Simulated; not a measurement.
Values for one crystal, relaxed and computed with an electronic-structure code at the LDA level (PAW); other levels are named.

- Volume per atom: 20.39 Å³
- Band gap: 5.08 eV (direct)
- Elastic constants (relaxed ions, GPa): C11 = 70.1, C12 = 13.0, C44 = 12.9
- Pressure derivative B′: 4.7
- Static dielectric constant ε0 (ions relaxed, cell fixed): 5.47
- Mechanical stability: stable (all eigenvalues of C positive)
- Hole effective mass, band 1 of 3 at the edge: 2.4 along [100], 6.9 along [110], 4.3 along [111] (mₑ)

Q: Pick the material that matches.
A) NaCl, rock salt
B) CuCl, zinc blende
C) AgI, rock salt
D) CsCl, CsCl type

A: A, NaCl, rock salt

Space group Fm-3m (rock salt). The cell was relaxed with LDA under the symmetry of its start.

Potentials: the earlier of the program's two PAW sets. The files were generated under PBE; for other functionals the program regenerates the frozen cores, and for LDA and PBEsol the local potential too.
